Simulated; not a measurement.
CuInP$_{2}$Te$_{6}$:
```xyz
10
Lattice="7.0046 0.0000 0.0000 -3.5023 6.0662 0.0000 0.0000 0.0000 34.0000" Properties=species:S:1:pos:R:3 pbc="T T F"
P      0.0000     0.0000    18.0728
Te     5.6542     1.9437    18.8682
Te     2.3586     0.1977    18.8682
Te     2.4943     3.9248    18.8682
Cu     0.0000     4.0441    18.4569
In     3.5023     2.0221    16.6531
P      0.0000     0.0000    15.7759
Te    -2.0949     4.1504    15.1318
Te     1.1395     5.8053    15.1318
Te     0.9554     2.1767    15.1318
```
The layer is periodic in x and y and isolated along z.

Relaxed with PBE. Special points in fractions of this cell's reciprocal vectors: Γ (0.000, 0.000, 0.000); M (0.500, 0.000, 0.000); K (0.333, 0.333, 0.000).

Question: List the band energies nearest the valence-band maximum at these points for plane-wave PAW PBE.

Answer: In eV from the valence-band maximum; about four levels below and three above (degenerate sets whole), none deeper than 8.9 eV; points with the same levels are listed once.

```tsv
k	below	above
Γ	-0.38 -0.38 0.00 0.00	0.33 0.72 1.98 1.98
M	-0.96 -0.91 -0.60 -0.38	0.86 1.21 1.59
K	-0.75 -0.75 -0.73 -0.35	0.69 0.92 1.14
```

Space group P3 (polar CuInP2S6-type). The layer was typed in or built on a layer type; whether it exists free-standing was not checked. The cell was relaxed with PBE under the symmetry of its start; its stability against distortions is not shown here. No spin polarisation was allowed. Scalar-relativistic: spin–orbit coupling is off unless named, which matters more the heavier the elements.

Potentials: the later of the program's two PAW sets.
